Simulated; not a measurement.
Phonons of a relaxed structure of SnTe by density-functional perturbation theory (low response-accuracy setting, no LO–TO term) at Γ and zone-boundary points with q components 0 or ½ of the primitive reciprocal vectors. These are PBE (plane waves to 420 eV, PAW, scalar-relativistic) values and carry that method's errors. Γ-centred k-mesh 14×14×14, Fermi–Dirac smearing 0.05 eV. The values are rounded to 5 cm⁻¹; in metals and narrow-gap cells they move by 10 % and more with mesh and smearing.

```yaml
crystal:
  lattice:
    - [0.00000, 3.20463, 3.20463]
    - [3.20463, 0.00000, 3.20463]
    - [3.20463, 3.20463, 0.00000]
  atoms:
    - { symbol: Te, position: [0.00000, 0.00000, 0.00000] }
    - { symbol: Sn, position: [0.50000, 0.50000, 0.50000] }
```

Space group Fm-3m (No. 225), rock salt type.

```csv
q,wavenumbers (cm⁻¹; i marks imaginary)
Γ,"30i (×3), 0 (×3)"
"L (½, 0, 0)","70 (×2), 95 (×2), 100, 115"
"X (½, ½, 0)","25 (×2), 35, 60 (×2), 65"
```

Weak imaginary modes at Γ (30i cm⁻¹); so soft a mode may come from the coarse k-mesh, and no lower structure confirms it here.

Following the mode at Γ (one member of a degenerate set, with displacements along a cube axis): The pattern moves Te by 0.93, Sn by 1.00 (largest amplitude of each element, relative to the largest of all) and lowers the symmetry to I4mm (No. 107) in a cell of 2 atoms. On relaxation it ends in I4mm (No. 107), which differs from the parent in cell or symmetry but not in energy within the accuracy of the k-meshes; volume +0.5 %; gap 0.05 → 0.34 eV (no spin-orbit coupling). This tetragonal cell is hypothetical: the known low-temperature distortion of SnTe is rhombohedral, with displacements along the body diagonal of the cube, a direction not followed here.

Space group I4mm (No. 107); a = b = 4.534 Å, c = 6.438 Å, α = β = γ = 90.00°

```tsv
atom	site	symmetry	x	y	z
Te	2a	4mm	0.0000	0.0000	0.0096
Sn	2a	4mm	0.0000	0.0000	0.4888
```
(The calculation used a cell of 2 atoms; values per cell refer to that cell.)

No spin polarisation in the result.
